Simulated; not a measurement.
A plane-wave DFT run (scalar-relativistic PAW potentials unless the input names others): input and command.

```yaml
crystal:
  lattice:
    - [3.1378944009, 0.0, 0.0]
    - [-1.5689472005, 2.7174962656, 0.0]
    - [0.0, 0.0, 30.7106949143]
  atoms:
    - { symbol: Mo, position: [0.6666666667, 0.3333333333, 0.1146459222] }
    - { symbol: Mo, position: [0.6666666667, 0.3333333333, 0.5842643558] }
    - { symbol: Mo, position: [0.0, 0.0, 0.3475872531] }
    - { symbol: Se, position: [0.6666666667, 0.3333333333, 0.4052535144] }
    - { symbol: Se, position: [0.0, 0.0, 0.5218652329] }
    - { symbol: Se, position: [0.0, 0.0, 0.6380363668] }
    - { symbol: Se, position: [0.6666666667, 0.3333333333, 0.2874240491] }
    - { symbol: S, position: [0.0, 0.0, 0.0581400625] }
    - { symbol: S, position: [0.0, 0.0, 0.1656232433] }
basis:
  ecutwfc: 420
kpoints:
  mp_grid: { grid: [12, 12, 2] }
hamiltonian:
  xc: pbe
  dispersion: d3bj
  pseudopotentials: { kind: nc }
scf:
  occupations: { method: gaussian, width: 0.05 }
  max_iter: 100
output:
  forces: true
  eigenvalues: true
  stress: true
magnetization:
  spin_polarized: true
  spin_orbit: true
```

```bash
dft run input.yaml --threads 2 --pin off --max-ram 3584MiB --backend cpu --events-out ev --progress --plain --runs-dir out
```

Q: What will the program do with this input?

A: The program refuses it, because of spin-orbit coupling on scalar files and without noncollinear: true (magnetization: not typed → {"spin_polarized": true, "spin_orbit": true}; hamiltonian.pseudopotentials: not typed → {"kind": "nc"}). Without those keys it is accepted.

Abridged log:
```
Error: 2 input errors — fix all and re-run
  1. inconsistent input (magnetization.spin_orbit, magnetization.noncollinear): true requires noncollinear: true — spin–orbit coupling acts on 2-spinor wavefunctions; set both flags
  2. inconsistent input (magnetization.spin_orbit, hamiltonian.pseudopotentials.kind): true requires a fully-relativistic hamiltonian.pseudopotentials.kind (nc_fr or paw_fr), or kind: all_electron without datasets and paw, which then solves Dirac's equation on LAPW. paw_fr resolves this project's PAW files (source: dft) by j as it reads them
```